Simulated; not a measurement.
Pr3In:
```xyz
4
Lattice="5.0166 0.0000 0.0000 0.0000 5.0166 0.0000 0.0000 0.0000 5.0166" Properties=species:S:1:pos:R:3 pbc="T T T"
Pr     0.0000     2.5083     2.5083
Pr     2.5083     0.0000     2.5083
Pr     2.5083     2.5083     0.0000
In     0.0000     0.0000     0.0000
```
The run started spin-polarised and ended with the Pr moments parallel and a small opposite moment on In.

Relaxed with r²SCAN. Special points in fractions of this cell's reciprocal vectors: Γ (0.000, 0.000, 0.000); X (0.000, 0.500, 0.000); M (0.500, 0.500, 0.000); R (0.500, 0.500, 0.500).

List the band energies nearest the Fermi level at these points for the unnamed program at the r²SCAN level (PAW).

In eV from the Fermi level; about four levels below and three above (degenerate sets whole), none deeper than 8.9 eV; points with the same levels are listed once.

```
k                                  below                     above
---  -----------------------------------  ------------------------
Γ ↑              -0.40 -0.40 -0.40 -0.37  0.20 0.20 0.64 0.64 0.64
X ↑              -0.52 -0.36 -0.24 -0.24            0.20 0.38 0.67
M ↑              -0.34 -0.13 -0.04 -0.04       0.18 0.29 0.46 0.46
R ↑  -0.34 -0.34 -0.34 -0.29 -0.29 -0.29            0.62 0.62 0.62
Γ ↓              -6.28 -2.32 -0.21 -0.21            0.23 0.23 0.23
X ↓              -2.46 -0.95 -0.55 -0.55            0.66 1.27 1.88
M ↓              -5.01 -1.37 -1.37 -1.28            0.52 1.02 1.02
R ↓              -5.68 -0.11 -0.11 -0.11            0.13 0.13 0.13
```

Space group Pm-3m (Cu3Au type). The first step of the workflow began from a Materials Project structure, measured or hypothetical; the Crystallography Open Database files this formula in space group No. 221, but the cells were not matched. Its standing as an ambient phase is unchecked. Symmetry was held in the r²SCAN relaxation; its stability against distortions is not shown here. Magnetic state: ferromagnetic, the only order run, not a proven ground state. The 4f shell is in the valence, and the state reached may lie above the lowest one. Other orbital occupations within this spin state were not tried. No Hubbard U is applied. Scalar-relativistic: spin–orbit coupling is off unless named, which matters more the heavier the elements.

Potentials: the later of the program's two PAW sets.
